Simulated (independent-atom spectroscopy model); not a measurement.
**ThCd₂: electron-excited X-ray lines**

Material: ThCd₂, density 9.976 g/cm³ (from a DFT-relaxed cell). Calculated thin-foil intensities (RBEB ionisation, xraylib yields and rates) for an ideal detector. Only a fixed set of main lines is modelled (Kα, Kβ; from Sc Lℓ, Lη, Lα, Lβ1-4,6,15, Lγ1-3; from Gd Mα and Mβ, which are rough), and Siegbahn partners within 80 eV are merged at their weighted mean. Lines under 0.5 % are left out.

Conditions: 300 keV beam, spectrum up to 40 keV.

Peaks as energy (keV) (assignment, relative intensity): 2.767 (Cd Lℓ, 3.7), 2.957 (Cd Lη, 1.1), 2.996 (Th Mα1,2, 89.6), 3.133 (Cd Lα1,2, 100.0), 3.147 (Th Mβ, 52.4), 3.317 (Cd Lβ1, 38.7), 3.389 (Cd Lβ3,4, 9.8), 3.430 (Cd Lβ6, 0.72), 3.528 (Cd Lβ2,15, 10.1), 3.718 (Cd Lγ1, 4.0), 3.951 (Cd Lγ2,3, 1.8), 11.118 (Th Lℓ, 2.8), 12.809 (Th Lα2, 4.8), 12.968 (Th Lα1, 41.9), 14.970 (Th Lβ6, 0.71), 15.619 (Th Lβ2,15, 9.6), 15.641 (Th Lβ4, 2.1), 16.202 (Th Lβ1, 15.1), 16.426 (Th Lβ3, 1.9), 18.980 (Th Lγ1, 3.4), 19.304 (Th Lγ2, 0.56), 19.505 (Th Lγ3, 0.58), 22.984 (Cd Kα2, 12.5), 23.174 (Cd Kα1, 23.5), 26.083 (Cd Kβ1,3, 6.5), 26.644 (Cd Kβ2, 1.2).

Q: How do the shares of the listed intensity compare with the atomic fractions?

A: Th: 51.3 % of the intensity, 33.3 % of the atoms; Cd: 48.7 % of the intensity, 66.7 % of the atoms. Ionisation cross sections and fluorescence yields differ from line to line.
